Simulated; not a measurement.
LaN:
```
CELL_PARAMETERS angstrom
      0.00000     2.77329     2.77329
      2.77329     0.00000     2.77329
      2.77329     2.77329     0.00000
ATOMIC_POSITIONS crystal
  N  0.25000 0.25000 0.25000
  La 0.00000 0.00000 0.00000
```

x, y and z are the axes in which the lattice vectors are written.

**Question.** Give the proper piezoelectric stress tensor with relaxed ions from plane-wave PAW PBEsol.

**Answer.** In C/m², rows x, y, z, Voigt columns; mesh uncertainty up to 0.04.
```
 0.00   0.00   0.00  -0.30   0.00   0.00
 0.00   0.00   0.00   0.00  -0.30   0.00
 0.00   0.00   0.00   0.00   0.00  -0.30
```

The elastic tensor of the same run (GPa):

```json
[
 {"": "1", "1": "104", "2": "86.0", "3": "86.0", "4": "0.0", "5": "0.0", "6": "0.0"},
 {"": "2", "1": "86.0", "2": "104", "3": "86.0", "4": "0.0", "5": "0.0", "6": "0.0"},
 {"": "3", "1": "86.0", "2": "86.0", "3": "104", "4": "0.0", "5": "0.0", "6": "0.0"},
 {"": "4", "1": "0.0", "2": "0.0", "3": "0.0", "4": "30.4", "5": "0.0", "6": "0.0"},
 {"": "5", "1": "0.0", "2": "0.0", "3": "0.0", "4": "0.0", "5": "30.4", "6": "0.0"},
 {"": "6", "1": "0.0", "2": "0.0", "3": "0.0", "4": "0.0", "5": "0.0", "6": "30.4"}
]
```

**Question.** Convert to strain constants d = e·S.

**Answer.** In pC/N:
```
  0.0    0.0    0.0  -10.0    0.0    0.0
  0.0    0.0    0.0    0.0  -10.0    0.0
  0.0    0.0    0.0    0.0    0.0  -10.0
```

Space group F-43m (zinc blende). The start of the workflow was typed in or built on a structure type; neither database checked (COD, Materials Project) lists it. COD files the formula under space group No. 225, so this cell is another polymorph or a model. Its standing as an ambient phase is unchecked. Symmetry was held in the PBEsol relaxation; phonons on a q-mesh show no instability. Scalar-relativistic: spin–orbit coupling is off unless named, which matters more the heavier the elements.

Potentials: the earlier of the program's two PAW sets. The files were generated under PBE; for other functionals the program regenerates the frozen cores, and for LDA and PBEsol the local potential too.
